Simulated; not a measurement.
Simulated powder pattern, Cu Kα, λ = 1.54184 Å (kinematic, ideal powder, no thermal factors, no anomalous dispersion; the 30 strongest lines at most, above 1 %, up to 2θ = 90°):

| 2θ (°) | d (Å) | I/Imax (%) |
|---|---|---|
| 28.09 | 3.176 | 14 |
| 40.15 | 2.246 | 100 |
| 49.72 | 1.834 | 4.2 |
| 58.08 | 1.588 | 17 |
| 65.74 | 1.420 | 5.8 |
| 72.96 | 1.297 | 35 |
| 86.71 | 1.123 | 12 |

The pattern belongs to a structure relaxed with plane-wave PAW PBE.

### Question
Pick the material that matches.
A) CoPtO2, R-3m (Co on 3b, Pt on 3a, O on 6c)
B) InP, CsCl type
C) GaN, CsCl type
D) MoPt, CsCl type

### Answer
D, MoPt, CsCl type

### Question
Give the lattice parameters.

### Answer
a = 3.176 Å.

Space group Pm-3m (CsCl type). The start of the workflow was typed in or built on a structure type; neither database checked (COD, Materials Project) lists it. Its standing as an ambient phase is unchecked. The PBE relaxation kept the symmetry of its start; whether a distortion lowers the energy is not shown. No spin polarisation was allowed. Its formation energy is positive at this level, so the cell may be metastable or incomplete. Spin–orbit coupling is left out wherever it is not named.

Potentials: the earlier of the program's two PAW sets.
